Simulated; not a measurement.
**Stress against strain in TiPd**

```xyz
2
Lattice="3.1800 0.0000 0.0000 0.0000 3.1800 0.0000 0.0000 0.0000 3.1800" Properties=species:S:1:pos:R:3 pbc="T T T"
Ti    1.5900    1.5900    1.5900
Pd    0.0000    0.0000    0.0000
```

Atom numbers follow the list: Ti1, Pd2.

The geometry is COD entry 1523469, unchecked; take it as a test cell.

Spin polarisation is left out, and whether a magnetic state lies lower isn't shown here.

Level of theory: DFT, PBEsol, all-electron LAPW, scalar-relativistic.

Numerical set-up: a Γ-centred 13×13×13 k mesh, Fermi–Dirac smearing of 0.08 eV, basis error target 0.5 meV/atom, no spin polarisation.

The strain is applied along the Cartesian axes of the cell as listed (γ is the engineering shear, twice εxy = εyz = εzx). Fractional coordinates are held (clamped ions).

σ is the change of stress from the unstrained cell, whose pressure is -6.85 GPa (positive in compression); in σ tension is positive, so slopes are stress–strain coefficients at that pressure. In a metal the k mesh adds noise.

Only quantities that a quadratic follows smoothly over the whole series are listed; rougher ones are left out.

```
      γ  σxy (GPa)
-0.0200      -0.93
 0.0000       0.00
 0.0100       0.42
 0.0200       0.81
```

(1) Fit the series and read off the stiffness at zero strain.

(2) One run, at γ = -0.0100, is withheld. Predict its row.

## Answers

(1) Least-squares fits y = p0 + p1 x + p2 x² to the rows give σxy (GPa): p1 = 43.5, p2 = -150. So C44 (clamped ions) = 44 GPa.

(2) The fits give -0.45; the run gave -0.45.

Cost: 5 timed runs behind this (inputs of 2 atoms) needed 18 to 59 s of wall time each (median 50 s), on one thread of Intel Xeon 6975P-C (Granite Rapids) or Intel Xeon Platinum 8488C (Sapphire Rapids). Launch command: `dft run input.yaml --threads 1 --pin off --max-ram 3072MiB --backend cpu --events-out ev --progress --plain --runs-dir out`. The hosts were shared with other jobs. The program was a development build.
